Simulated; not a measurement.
A run. Input:

Input:
```yaml
crystal:
  lattice:
    - [0.0, 2.5674177295, 2.5674177295]
    - [2.5674177295, 0.0, 2.5674177295]
    - [2.5674177295, 2.5674177295, 0.0]
  atoms:
    - { symbol: Pt, position: [0.0, 0.0, 0.0] }
    - { symbol: Al, position: [0.5, 0.5, 0.5] }
kpoints:
  mp_grid: { grid: [14, 14, 14] }
basis: { xc_grid: 2 }
hamiltonian:
  xc: pbe
  pseudopotentials: { kind: paw }
scf:
  occupations: { method: gaussian, width: 0.1 }
relax:
  f_tol: 0.01
  max_steps: 60
  cell: { stress_tol: 0.015 }
output: { eigenvalues: true }
```

Output (shortened):

```
Pseudopotential: Pt, paw, valence charge 18
Pseudopotential: Al, paw, valence charge 3
Functional definition: PBE
Crystal: 2 atoms, lattice volume = 33.847 Å³
Basis set: ecut = 420 eV, 645 PW (Γ), exchange–correlation on 50×50×50 points (8 copies of the dense FFT grid, shifted against one another)
Bands: 15, of which v1, the nominal top of the filled ones, is band 11 counted from 1 (10 counted from 0)
Symmetry: 48 space group operations
Space group: Fm-3m (ITA 225), of the structure as read, at distance tolerance 3.2e-5 Å
k-points: 104 of 2744
SCF iter   1: F=—  HF=-13061.722780 eV  |F-HF|=—  |Δ(HF+E_count)|=         —  Δρ=3.19e-3  dr2=2.76e-3  ethr=1.77e-3  ⟨swp⟩=4.9  Hψ=7729  notcnv=0
preconditioner: auto → Kerker (q_TF=auto, 2.520 Å⁻¹)
SCF iter   2: F=—  HF=-13061.722924 eV  |F-HF|=—  |Δ(HF+E_count)|=   1.44e-4  Δρ=1.45e-3  dr2=2.50e-4  ethr=1.31e-5  ⟨swp⟩=2.1  Hψ=3006  notcnv=0
SCF iter   3: F=—  HF=-13061.722959 eV  |F-HF|=—  |Δ(HF+E_count)|=   3.56e-5  Δρ=5.57e-4  dr2=3.88e-5  ethr=1.19e-6  ⟨swp⟩=2.0  Hψ=2065  notcnv=0
SCF iter   4: F=—  HF=-13061.722959 eV  |F-HF|=—  |Δ(HF+E_count)|=   2.31e-7  Δρ=7.09e-5  dr2=1.72e-6  ethr=1.85e-7  ⟨swp⟩=2.0  Hψ=2475  notcnv=0
iter 5 did not close the SCF: its close was put off for the readings that it lacked (scf_convergence_deferred on its scf_iter line)
SCF iter   5: F=-13061.722960 eV  HF=-13061.722960 eV  |F-HF|=2.10e-8  |Δ(HF+E_count)|=   1.53e-7  Δρ=1.79e-5  dr2=7.54e-8  ethr=8.19e-9  ⟨swp⟩=2.0  Hψ=2472  notcnv=0
SCF iter   6: F=-13061.722960 eV  HF=-13061.722960 eV  |F-HF|=6.50e-9  |Δ(HF+E_count)|=   5.13e-9  Δρ=5.52e-6  dr2=1.34e-8  ethr=3.59e-10  ⟨swp⟩=3.6  Hψ=5984  notcnv=0
SCF 1 converged in 6 iterations: F = -13061.722960 eV  dr2 = 1.34e-8
relax step   1: F+E_penalty+E_count = -13061.72295952 eV  Δ(F+E_penalty+E_count) = +0.000e0 eV  max|allowed force component| = 0.0 eV/Å  Δτ_max = 0.0000 Å  P = +0.083 GPa  Ω = 33.847 Å³  (6 SCF iters, dr2 threshold 1.00e-7 eV, accepted)
Crystal: 2 atoms, lattice volume = 33.874 Å³
iter 1 solved again at ethr=8.36e-9 eV; its pass at ethr=3.10e-3 eV (dr2=1.75e-6 eV) is discarded
SCF iter   1: F=—  HF=-13061.722964 eV  |F-HF|=—  |Δ(HF+E_count)|=         —  Δρ=6.75e-5  dr2=2.22e-6  ethr=8.36e-9  ⟨swp⟩=2.0  Hψ=9109  notcnv=0
preconditioner: auto → Kerker (q_TF=auto, 2.519 Å⁻¹)
SCF iter   2: F=—  HF=-13061.722955 eV  |F-HF|=—  |Δ(HF+E_count)|=   9.15e-6  Δρ=2.62e-5  dr2=1.76e-7  ethr=8.36e-9  ⟨swp⟩=2.6  Hψ=2216  notcnv=0
SCF iter   3: F=—  HF=-13061.722955 eV  |F-HF|=—  |Δ(HF+E_count)|=   3.56e-8  Δρ=1.08e-5  dr2=2.15e-8  ethr=8.28e-11  ⟨swp⟩=4.0  Hψ=4813  notcnv=0
SCF iter   4: F=-13061.722955 eV  HF=-13061.722955 eV  |F-HF|=7.09e-11  |Δ(HF+E_count)|=   1.71e-9  Δρ=1.21e-6  dr2=5.18e-10  ethr=8.28e-11  ⟨swp⟩=4.0  Hψ=4589  notcnv=0
SCF 2 converged in 4 iterations: F = -13061.722955 eV  dr2 = 5.18e-10
relax step   2: F+E_penalty+E_count = -13061.72295525 eV  Δ(F+E_penalty+E_count) = +4.264e-6 eV  max|allowed force component| = 0.0 eV/Å  Δτ_max = 0.0000 Å  P = -0.023 GPa  Ω = 33.874 Å³  energy of the carried Pulay correction = -9.261e-6 eV  (4 SCF iters, …
Crystal: 2 atoms, lattice volume = 33.868 Å³
iter 1 solved again at ethr=3.38e-10 eV; its pass at ethr=3.10e-3 eV (dr2=7.10e-8 eV) is discarded
SCF iter   1: F=—  HF=-13061.722966 eV  |F-HF|=—  |Δ(HF+E_count)|=         —  Δρ=1.40e-5  dr2=9.18e-8  ethr=3.38e-10  ⟨swp⟩=2.0  Hψ=9108  notcnv=0
preconditioner: auto → Kerker (q_TF=auto, 2.519 Å⁻¹)
SCF iter   2: F=—  HF=-13061.722958 eV  |F-HF|=—  |Δ(HF+E_count)|=   8.58e-6  Δρ=5.19e-6  dr2=5.07e-9  ethr=3.38e-10  ⟨swp⟩=2.0  Hψ=2219  notcnv=0
SCF iter   3: F=-13061.722958 eV  HF=-13061.722958 eV  |F-HF|=1.27e-10  |Δ(HF+E_count)|=  9.08e-10  Δρ=2.26e-6  dr2=7.25e-10  ethr=6.46e-12  ⟨swp⟩=4.0  Hψ=4793  notcnv=0
SCF 3 converged in 3 iterations: F = -13061.722958 eV  dr2 = 7.25e-10
relax step   3: F+E_penalty+E_count = -13061.72295770 eV  Δ(F+E_penalty+E_count) = -2.448e-6 eV  max|allowed force component| = 0.0 eV/Å  Δτ_max = 0.0000 Å  P =  0.000 GPa  Ω = 33.868 Å³  energy of the carried Pulay correction = -7.239e-6 eV  (3 SCF iters, …
Crystal: 2 atoms, lattice volume = 33.868 Å³
iter 1 solved again at ethr=1.67e-8 eV; its pass at ethr=3.10e-3 eV (dr2=3.51e-6 eV) is discarded
SCF iter   1: F=—  HF=-13061.722979 eV  |F-HF|=—  |Δ(HF+E_count)|=         —  Δρ=2.62e-6  dr2=7.31e-10  ethr=1.67e-8  ⟨swp⟩=3.0  Hψ=12070  notcnv=0
preconditioner: auto → Kerker (q_TF=auto, 2.519 Å⁻¹)
SCF iter   2: F=—  HF=-13061.722969 eV  |F-HF|=—  |Δ(HF+E_count)|=   9.24e-6  Δρ=1.56e-6  dr2=2.21e-10  ethr=3.48e-12  ⟨swp⟩=3.0  Hψ=2983  notcnv=0
SCF iter   3: F=—  HF=-13061.722969 eV  |F-HF|=—  |Δ(HF+E_count)|=  1.36e-10  Δρ=3.44e-7  dr2=5.17e-11  ethr=1.05e-12  ⟨swp⟩=2.9  Hψ=2611  notcnv=0
SCF iter   4: F=—  HF=-13061.722969 eV  |F-HF|=—  |Δ(HF+E_count)|=  7.28e-12  Δρ=1.28e-7  dr2=4.97e-12  ethr=1.00e-12  ⟨swp⟩=1.0  Hψ=1560  notcnv=0
SCF iter   5: F=-13061.722969 eV  HF=-13061.722969 eV  |F-HF|=0.00e0  |Δ(HF+E_count)|=    0.00e0  Δρ=2.72e-8  dr2=2.38e-13  ethr=1.00e-12  ⟨swp⟩=4.0  Hψ=4850  notcnv=0
SCF 4 converged in 5 iterations: F = -13061.722969 eV  dr2 = 2.38e-13
relax step   4: F+E_penalty+E_count = -13061.72296944 eV  Δ(F+E_penalty+E_count) = -1.174e-5 eV  max|allowed force component| = 0.0 eV/Å  Δτ_max = 0.0000 Å  P =  0.000 GPa  Ω = 33.868 Å³  stress off target by 2.04e-4 GPa  SCF on the basis re-selected at this …
basis re-selected at this cell: Δ(F+E_penalty+E_count) = -1.174e-5 eV, ΔP =  0.000 GPa vs the last step
the relaxation is at rest under the 48 symmetry operations that the run kept from its start: a minimum is not shown …
SCF converged after 5 iterations
Stability not checked: this state was not tested for a lower state beside it, because too few of the mixer's solves of this state at the end of the SCF gave a …
Free energy (F): -13061.722969 eV
Harris-Foulkes:  -13061.722969 eV  (|F-HF|=0.00e0)
Internal energy: -13061.719008 eV  (E = F + TS)
E sigma→0 (E₀):  -13061.720989 eV
Entropy (-TS):   -0.003961 eV (-1.981 meV/atom)
Fermi energy:    13.560465 eV
--- Per-component energies (eV) ---
  E_band       = -271.994946
  E_kinetic    = 663.858408
  E_local      = -2292.944318  (includes V_loc(G=0)·N_el)
  E_nonlocal   = 210.259173
  E_hartree    = 887.213467
  E_xc         = -302.454728
  E_vxc        = -332.948620  (∫ρ·V_xc dr)
  E_paw        = -9922.354522  (= ΣΔE_a)
  E_vpaw       = -294.646726  (= ΣTr[D̂ρ^β])
  E_aug_tail   = 0.000185  (compensation charges beyond the density's cutoff)
  E_ewald      = -2305.296673
  E_smearing   = -0.003961  (= −TS)
  E_closure    =  0.000000  (closes the sum)
  Σ components = -13061.722969   (vs F -13061.722969, Δ=0.00e0)
  [band-id]    e_kinetic+e_local+e_nonlocal+2·e_hartree+e_vxc+e_vpaw+e_augmentation_tail = -271.994963   (vs E_band -271.994946, Δ=-1.78e-5)
--- Forces (eV/Å), atoms counted from 1 ---
  atom   1  Pt     0.00000000     0.00000000     0.00000000
  atom   2  Al     0.00000000     0.00000000     0.00000000
  max |Σ_I F_I| component: 0.0 eV/Å
--- Stress (GPa, compression-positive) ---
       -0.000204       0.000000       0.000000
        0.000000      -0.000204       0.000000
        0.000000       0.000000      -0.000204
  P = ⅓ Tr σ = -0.0002 GPa (-0.002 kbar)
--- Band table (eV; the first three rows and the last of 104) ---
  k-point 0: bands = ["-84.5001", "-38.7539", "-38.7539", "-38.7539", "3.8061", "10.2141", "10.2141", "10.2141", "10.3145", "10.3145", "19.1291", "19.1291", "19.1291", "23.4784", "25.9286"]
  k-point 1: bands = ["-84.5001", "-38.7548", "-38.7540", "-38.7540", "3.9057", "10.1725", "10.2238", "10.2238", "10.3088", "10.3088", "18.7038", "19.2312", "19.2312", "23.3458", "25.7725"]
  k-point 2: bands = ["-84.5001", "-38.7575", "-38.7545", "-38.7545", "4.2014", "10.0544", "10.1209", "10.1209", "10.4311", "10.4311", "17.6419", "19.5094", "19.5094", "22.8955", "25.2078"]
  k-point 103: bands = ["-84.4997", "-38.7676", "-38.7654", "-38.7618", "7.5871", "9.4680", "9.7204", "9.7896", "11.7751", "12.2371", "13.4812", "14.1534", "15.2092", "23.5946", "23.9145"]
--- Relaxed structure (3 steps of the walk, 3 accepted, 1 SCFs on fresh bases) ---
  F+E_penalty+E_count = -13061.72296944 eV   max|allowed force component| = 0.0 eV/Å   (the final SCF, on the basis selected at the relaxed cell)
  cell:  # Å, volume = 33.8678 Å³
    - [0.0, 2.5679449941747876, 2.5679449941747876]
    - [2.5679449941747876, 0.0, 2.5679449941747876]
    - [2.5679449941747876, 2.5679449941747876, 0.0]
  atoms:
    - { symbol: Pt, position: [0.0, 0.0, 0.0] }
    - { symbol: Al, position: [0.5, 0.5, 0.5] }
```

Cost: roughly 13 core-seconds on shared cores.

The start of the workflow was typed in or built on a structure type; neither database checked (COD, Materials Project) lists it. Whether it is the stable phase at ambient conditions was not checked. The cell was relaxed with PBE under the symmetry of its start; its stability against distortions is not shown here. No spin polarisation was allowed. Spin–orbit coupling is left out wherever it is not named.

Potentials: the later of the program's two PAW sets.

The program is a plane-wave DFT code.
